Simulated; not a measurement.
**Field gradients of MoS₂ from run to run**

Cell of run 1: a Materials Project structure (computed, not necessarily an observed phase).

Space group P6_3/mmc (No. 194); a = 3.1854, c = 13.1784 Å, γ = 120.00°.

| site | Wyckoff | site symmetry | x | y | z |
| --- | --- | --- | --- | --- | --- |
| Mo | 2b | -6m2 | 0.0000 | 0.0000 | 0.2500 |
| S | 4f | 3m. | 0.3333 | 0.6667 | 0.3677 |

One atom of each set is listed.

Relaxed positions (PBE, cell held):

Mo (0.0000, 0.0000, 0.2500)
S (0.3333, 0.6667, 0.3684)

All runs are DFT with the program (plane waves and PAW, scalar-relativistic unless spin–orbit coupling is named, Γ-centred meshes, Fermi–Dirac smearing where given) in this cell. Start moments of run 1 as typed (μB): 2 on each Mo, none on the rest.

Run 1: PBE, parallel start moments, atoms as given; 420 eV, 11×11×3 k-points, smearing 0.02 eV.
Run 2: r2SCAN, parallel start moments, at the relaxed atoms; 500 eV, 11×11×3 k-points, smearing 0.02 eV.
Run 3: LDA, parallel start moments, at the relaxed atoms; 420 eV, 11×11×3 k-points, smearing 0.02 eV.

```tsv
run	Mo V_zz (η)	S V_zz (η)
1	-7.87 (0.00)	-5.74 (0.00)
2	-7.73 (0.00)	-5.63 (0.00)
3	?	?
```

V_zz in 10²¹ V/m².

(1) Estimate the row of run 3.

Results:

(1) Mo: -7.75 (0.00); S: -5.62 (0.00). It lies nearest to run 2, from whose tensors on these sites it differs by 0.02 at most (largest principal value of the difference).

Without spin–orbit coupling (the program notes it for Mo) the gradients can shift by some per cent, and by up to a factor of two, as the program warns. Without spin–orbit coupling (the program notes it for Mo) the gradients can shift by some per cent, and by up to a factor of two, as the program warns. In run 2 the program didn't check the stability of the electronic state in full, so a lower one may lie near. In runs 1, 2, 3 the start moments die out. In run 3 the atoms aren't at the calculated equilibrium (largest force 0.49 eV/Å). The cell isn't the equilibrium one in run 3 (calculated pressure -6 GPa), and the entry's cell may itself be off.

Timing: 3 timed runs behind this (inputs of 6 atoms) took 7.8 to 27 s of wall time each, on 4 threads of Intel Xeon Platinum 8259CL (Skylake/Cascade Lake). Launch command: `dft run input.yaml --threads 4 --pin off --max-ram 10240MiB --backend cpu --events-out ev --progress --plain --runs-dir out`. The hosts were shared, and the program was a development build.
